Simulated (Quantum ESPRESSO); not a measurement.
# Band energies of GeS2 monolayer

```
CELL_PARAMETERS angstrom
      3.46021     0.00000     0.00000
      0.00000     3.46021     0.00000
      0.00000     0.00000    15.80000
ATOMIC_POSITIONS crystal
  S  0.00000 0.50000 0.91015
  S  0.50000 0.00000 0.08985
  Ge 0.00000 0.00000 0.00000
```

PBE (Quantum ESPRESSO, PseudoDojo norm-conserving, 78 Ry, scalar-relativistic); path MΓXM; energies in eV from the valence-band maximum.

```csv
k (1/Å),point,band 9,band 10,band 11,band 12,band 13,band 14,band 15,band 16
0.00,M,-5.35,-3.33,-3.33,-2.99,-1.85,1.91,3.17,3.17
0.11,,-5.34,-3.41,-3.32,-2.89,-1.81,1.92,3.23,3.25
0.21,,-5.33,-3.55,-3.29,-2.70,-1.70,1.97,3.39,3.45
0.32,,-5.29,-3.69,-3.22,-2.49,-1.55,2.10,3.62,3.73
0.43,,-5.21,-3.80,-3.11,-2.29,-1.39,2.34,3.87,4.04
0.64,,-4.87,-3.93,-2.77,-1.83,-1.09,2.93,4.26,4.47
0.75,,-4.60,-3.92,-2.58,-1.57,-0.96,3.04,4.39,4.61
0.86,,-4.27,-3.83,-2.41,-1.28,-0.84,2.86,4.12,4.82
0.96,,-3.91,-3.65,-2.29,-0.98,-0.70,2.45,3.35,4.99
1.07,,-3.55,-3.42,-2.23,-0.71,-0.57,1.99,2.66,5.26
1.28,Γ,-3.13,-3.13,-2.24,-0.43,-0.43,1.49,2.03,5.24
1.38,,-3.32,-3.12,-2.23,-0.54,-0.42,1.59,2.20,5.29
1.49,,-3.74,-3.08,-2.25,-0.82,-0.38,1.71,2.75,5.13
1.59,,-4.16,-3.01,-2.34,-1.14,-0.33,1.78,3.47,4.83
1.69,,-4.43,-2.93,-2.52,-1.41,-0.27,1.83,3.95,4.81
1.89,,-4.60,-3.00,-2.75,-1.75,-0.12,1.80,4.01,5.28
1.99,,-4.62,-3.14,-2.67,-1.90,-0.06,1.75,4.13,5.12
2.09,,-4.64,-3.18,-2.62,-2.01,-0.01,1.72,4.31,5.00
2.19,X,-4.65,-3.18,-2.60,-2.06,0.00,1.71,4.42,4.96
2.29,,-4.63,-3.23,-2.74,-2.06,-0.10,1.86,4.53,4.82
2.49,,-4.43,-4.03,-3.00,-2.09,-0.70,2.39,4.13,4.75
2.60,,-4.54,-4.27,-3.03,-2.16,-1.06,2.38,3.88,4.46
2.70,,-4.94,-4.07,-3.07,-2.29,-1.36,2.23,3.70,4.08
2.80,,-5.19,-3.85,-3.14,-2.49,-1.58,2.06,3.54,3.71
2.90,,-5.31,-3.63,-3.23,-2.71,-1.72,1.96,3.37,3.42
3.10,M,-5.35,-3.33,-3.33,-2.99,-1.85,1.91,3.17,3.17
```

The PBE gap is indirect, 1.49 eV, from X to Γ; the smallest direct gap is 1.71 eV. The valence-band maximum lies 5.59 eV below the vacuum level.

Spin-orbit splittings are left out.

Geometry relaxed with PBEsol.

This is a model layer cut from the bulk structure; whether it is stable on its own was not checked.
